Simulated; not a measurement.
Here is the system:

TiSi₂:
```cif
data_Si8Ti4
_chemical_formula_sum 'Ti4 Si8'
_space_group_name_H-M_alt 'Cmcm'
_space_group_IT_number 63
_space_group_name_Hall '-C 2c 2'
_cell_length_a 3.54624
_cell_length_b 13.56518
_cell_length_c 3.57941
_cell_angle_alpha 90.000
_cell_angle_beta 90.000
_cell_angle_gamma 90.000
loop_
_space_group_symop_operation_xyz
  'x, y, z'
  '-x, -y, -z'
  '-x, -y, z+1/2'
  'x, y, -z+1/2'
  'x, -y, -z'
  '-x, y, z'
  '-x, y, -z+1/2'
  'x, -y, z+1/2'
  'x+1/2, y+1/2, z'
  '-x+1/2, -y+1/2, -z'
  '-x+1/2, -y+1/2, z+1/2'
  'x+1/2, y+1/2, -z+1/2'
  'x+1/2, -y+1/2, -z'
  '-x+1/2, y+1/2, z'
  '-x+1/2, y+1/2, -z+1/2'
  'x+1/2, -y+1/2, z+1/2'
loop_
_atom_site_label
_atom_site_type_symbol
_atom_site_symmetry_multiplicity
_atom_site_Wyckoff_symbol
_atom_site_fract_x
_atom_site_fract_y
_atom_site_fract_z
_atom_site_occupancy
Ti1 Ti 4 c 0.00000 0.10315 0.75000 1
Si1 Si 4 c 0.00000 0.55918 0.25000 1
Si2 Si 4 c 0.00000 0.24972 0.25000 1
```
(The calculation used a cell of 6 atoms; values per cell refer to that cell.)

This is the PBE-relaxed structure.

Question: All from PBE (plane waves, PAW), unless another level is named. Predict the electronic character.

Answer: metallic (no gap).

Question: Give the density of states at the Fermi level.

Answer: 0.24 states/eV per atom (mean over ±0.08 eV).

Question: Predict the formation energy from the elements (no fitted shifts).

Answer: -0.56 eV/atom.

The PBE relaxation kept the symmetry of its start. The run is not spin-polarised. The references are the lowest solids computed at this level, not always the standard phases.

Potentials: the later of the program's two PAW sets.
